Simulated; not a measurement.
Cu3N (ReO3 type, space group Pm-3m)

```xyz
4
Lattice="3.7872 0.0000 0.0000 0.0000 3.7872 0.0000 0.0000 0.0000 3.7872" Properties=species:S:1:pos:R:3 pbc="T T T"
N      0.0000     0.0000     0.0000
Cu     1.8936     0.0000     0.0000
Cu     0.0000     0.0000     1.8936
Cu     0.0000     1.8936     0.0000
```

Scan: atom 1 (N, nearest neighbour Cu at 1.894 Å; its periodic images, 3.8 Å or more away, move with it) is displaced along Cartesian [111], direction (0.577, 0.577, 0.577) in Cartesian axes, by s. The other atoms stay.

Method: r2SCAN (plane waves to 500 eV, PAW, scalar-relativistic). k mesh 7×7×7 (Γ-centred), Fermi-Dirac smearing 0.05 eV. The energy includes the smearing's −TS. Cu3N is run without spin polarisation. Cu3N was relaxed with its symmetry unable to fall. ΔE is measured from the undisplaced structure.

| s (Å) | ΔE (meV/cell) |
|---|---|
| -0.380 | 1289 |
| -0.304 | 846 |
| -0.228 | withheld |
| -0.152 | 218 |
| -0.076 | 55 |
| 0.000 | 0 |
| 0.076 | 55 |
| 0.152 | 218 |
| 0.228 | withheld |
| 0.304 | 846 |
| 0.380 | 1289 |

Q: Fit an even polynomial form (powers 2, 4) to the given rows and predict ΔE at s = 0.228.

A: Least squares on the 9 given rows: ΔE = (9551)·s² + (-4323)·s⁴, in meV/cell with s in Å; root-mean-square residual 0.2 meV/cell. At 0.228 the fit gives 485 meV/cell; the calculation gives 485 meV/cell, the same to the digits shown. The quadratic term alone would give 496 meV/cell.

(For displaced atoms, the force is minus the slope of the energy, and its curvature is a force constant, which sets phonon frequencies.)
